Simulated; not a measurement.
ScCuO₂ in space group R-3m (No. 166; Sc on 3b, Cu on 3a, O on 6c) at seven volumes, the unnamed program at the PBE level (PAW), shape and atoms relaxed at each. One row is withheld.

```tsv
V (Å³/atom)	P (GPa)	gap on the k-mesh (eV)
11.848	14.70	2.15
12.238	9.06	2.20
12.629	?	?
13.020	0.01	2.24
13.410	-3.61	2.25
13.801	-6.74	2.25
14.191	-9.40	2.24
```

Problem. Fit the shown pressures and predict the withheld one.

Solution. P = (3/2)B₀(x^(7/2) − x^(5/2))[1 + (3/4)(B′ − 4)(x − 1)] with x = (V₀/V)^(2/3). Least squares on the six rows gives V₀ = 13.020 Å³/atom, B₀ = 129 GPa, B′ = 3.94. At V = 12.629, x = 1.0205 and P = 4.18 GPa. The run itself gave 4.21 GPa.

Problem. Do the same for the gap.

Solution. A parabola in y = ln(V/V₀) gives E_g = 2.24 + (0.4)y + (-5)y² eV; at y = -0.0305 that is 2.22 eV. The run gave 2.23 eV.

The first step of the workflow began from a Materials Project structure, measured or hypothetical; the Crystallography Open Database files this formula in space group No. 166, but the cells were not matched. Its standing as an ambient phase is unchecked. The PBE relaxation kept the symmetry of its start; its stability against distortions is not shown here. No spin polarisation was allowed. No Hubbard U is applied.

Potentials: the later of the program's two PAW sets.
